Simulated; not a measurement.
**Computed properties of InMo₂N**

InMo₂N:
```
InMo2N
1.0
    3.17678     0.00000     0.00000
   -1.58839     2.75117     0.00000
    0.00000     0.00000    13.26584
In Mo N
2 4 2
Cartesian
  0.00000   1.83411   9.94938
  1.58839   0.91706   3.31646
  0.00000   1.83411   1.00379
  1.58839   0.91706   7.63671
  1.58839   0.91706  12.26204
  0.00000   1.83411   5.62913
  0.00000   0.00000   0.00000
  0.00000   0.00000   6.63292
```

Space group P6_3/mmc (No. 194); conventional cell a = b = 3.1768 Å, c = 13.2658 Å, α = β = 90.00°, γ = 120.00°.

Method: PBEsol (plane waves, PAW). Structure relaxed to zero pressure with the same functional. Other levels are named where they apply.

### Cell and energy

```yaml
volume_per_atom: 14.49 Å³
density: 9.19 g/cm³
Formation energy from the elements (no fitted shifts): -0.13 eV/atom
```

### Electronic structure

```yaml
electronic_character: metallic (no gap)
Density of states at the Fermi level: 0.84 states/eV per atom (mean over ±0.08 eV)
Gap with spin–orbit coupling: none (metallic)
```

### Magnetism

```yaml
magnetic_order: non-magnetic (starting moments vanished)
```

### Mechanics

```yaml
Elastic constants (relaxed ions, GPa): C11 = 162, C12 = 202, C13 = 141, C33 = 292, C44 = 76.8
mechanical_stability: unstable (C has a negative eigenvalue)
```

The start of the workflow was typed in or built on a structure type; neither database checked (COD, Materials Project) lists it. Its standing as an ambient phase is unchecked. The PBEsol relaxation kept the symmetry of its start. The workflow began spin-polarised and lost its moments. As this level gives no gap, shear constants depend on the k-mesh and smearing (Fermi–Dirac, 0.1 eV here). The references are the lowest solids computed at this level, not always the standard phases (solids in place of the gases). Scalar-relativistic: spin–orbit coupling is off unless named, which matters more the heavier the elements.

Potentials: the earlier of the program's two PAW sets. The files were generated under PBE; for other functionals the program regenerates the frozen cores, and for LDA and PBEsol the local potential too.
